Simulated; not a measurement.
# Notes on InPd

```yaml
crystal:
  lattice:
    - [3.25925, 0.00000, 0.00000]
    - [0.00000, 3.25925, 0.00000]
    - [0.00000, 0.00000, 3.25925]
  atoms:
    - { symbol: In, position: [0.50000, 0.50000, 0.50000] }
    - { symbol: Pd, position: [0.00000, 0.00000, 0.00000] }
```

The numbers come from plane-wave PAW DFT: r2SCAN, no spin polarisation, 500 eV, 10×10×10 Γ-centred k points, fermi-dirac occupations (width 0.0688 eV). Nothing was relaxed.

Q: What happens at the Fermi level?

A: It is a metal, with about 0.66 states/eV a cell as the mean within 0.25 eV of the Fermi level, mostly In p (49 %), Pd d (32 %) and In s (14 %).

Q: What do density and ELF say about some of the short contacts?

A: In–Pd at 2.82 Å: least valence density 0.26 e/Å³ and ELF 0.23 there. In–In at 3.26 Å: least valence density 0.16 e/Å³ and ELF 0.28 there. Pd–Pd at 3.26 Å: least valence density 0.16 e/Å³ and ELF 0.18 there. Both are smooth PAW fields, read partly inside the augmentation spheres.

Q: Give the Bader charges.

A: Bader charges in e: In +0.62, Pd -0.62. In the mean In gives up most and Pd takes most.

Q: What does the stress say?

A: The pressure is 1.1 GPa (compression positive), so with the atoms held at these fractions the cell would first expand.

Q: What is the formation energy?

A: -0.56 eV an atom against the elements' usual phases (free molecules for gases, crystals otherwise, with no correction for O₂ or N₂), so it is bound against them; other compounds may still compete. Relaxing would lower it.

Origin: a known structure type with other elements, at an estimated volume, so it need not be a known compound.

Run time: the run behind this (2 atoms in its input) took 13 s on one thread (processor not recorded). The program was a development build.
